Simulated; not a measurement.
In the unnamed program at the r²SCAN level (PAW), HfSi₂ in the orthorhombic phase (Cmcm; Si on 4c, Si on 4c, Hf on 4c) relaxes to a = 3.658 Å, b = 14.577 Å, c = 3.642 Å. Its formation energy from the elements is -0.56 eV/atom, with no fitted shifts.

Electronic character: metallic (no gap).

An equation-of-state fit gives a bulk modulus of 133 GPa. Bader charges are Si -0.89 to -0.56, Hf +1.45 e.

Symmetry was held in the r²SCAN relaxation. The run is not spin-polarised. The references are the lowest solids computed at this level, not always the standard phases. Spin–orbit coupling is left out wherever it is not named.

Potentials: the later of the program's two PAW sets.
